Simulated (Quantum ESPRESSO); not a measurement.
Quadrupole interaction in AlGaN2

```
CELL_PARAMETERS angstrom
      3.14528     0.00000     0.00000
     -1.57264     2.72389     0.00000
      0.00000     0.00000     5.09689
ATOMIC_POSITIONS crystal
  Al 0.00000 0.00000 0.99926
  Ga 0.66667 0.33333 0.49717
  N  0.66667 0.33333 0.11180
  N  0.00000 0.00000 0.62816
```
The cell comes from the Materials Project (a computed structure). It is AlGaN2 in P3m1; whether this form has been observed was not checked. Stability against distortions was not tested.

Convention: |Vzz| is the largest principal value, η_Q = (Vxx − Vyy)/Vzz, |C_Q| = |eQVzz/h|. Cores are frozen. Against all-electron runs on small test molecules, this scheme's |Vzz| missed by −7 % on Al, −8 % on Ga, under 1 % on N.

Quadrupole moments taken as inputs (sizes, barn, from the tables of PySCF and pymatgen): ²⁷Al 0.1466, ⁶⁹Ga 0.171, ¹⁴N 0.0204.

Problem. What do the calculations give at each independent site (field gradients by a PBE PAW density (pw.x of a modified build of Quantum ESPRESSO, JTH datasets) with the all-electron reconstruction of Petrilli and co-workers, 25 Ha, k-mesh 8×8×5 through Γ)?

Solution. 
| site | site symmetry | Vzz (10²¹ V/m²) | η_Q | ∣C_Q∣ (MHz) |
|---|---|---|---|---|
| Al (atom 1) | 3m | 0.22 | 0.00 | 0.77 (²⁷Al) |
| Ga (atom 2) | 3m | 1.01 | 0.00 | 4.18 (⁶⁹Ga) |
| N1 (atom 3) | 3m | 1.82 | 0.00 | 0.90 (¹⁴N) |
| N2 (atom 4) | 3m | -1.48 | 0.00 | 0.73 (¹⁴N) |
